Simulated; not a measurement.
CdS (NiAs type, P6_3/mmc) at seven volumes, the unnamed program at the PBE level (PAW), shape and atoms relaxed at each. One row is withheld.

```tsv
V (Å³/atom)	P (GPa)	gap on the k-mesh (eV)
19.186	8.30	0.95
19.818	?	?
20.451	2.31	0.67
21.083	0.00	0.55
21.715	-1.95	0.43
22.348	-3.59	0.31
22.980	-4.96	0.20
```

Problem. Fit the shown pressures and predict the withheld one.

Solution. P = (3/2)B₀(x^(7/2) − x^(5/2))[1 + (3/4)(B′ − 4)(x − 1)] with x = (V₀/V)^(2/3). Least squares on the six rows gives V₀ = 21.083 Å³/atom, B₀ = 70.5 GPa, B′ = 4.70. At V = 19.818, x = 1.0421 and P = 5.05 GPa. The run itself gave 5.05 GPa.

Problem. Do the same for the gap.

Solution. A parabola in y = ln(V/V₀) gives E_g = 0.55 + (-4.1)y + (1)y² eV; at y = -0.0619 that is 0.81 eV. The run gave 0.81 eV.

A made-up cell: these elements were put on the sites of a structure type; neither database checked (COD, Materials Project) lists it. It is not the phase usual at ambient conditions (space group No. 186, 216). The cell was relaxed with PBE under the symmetry of its start; whether a distortion lowers the energy is not shown. Scalar-relativistic: spin–orbit coupling is off unless named, which matters more the heavier the elements.

Potentials: the later of the program's two PAW sets.
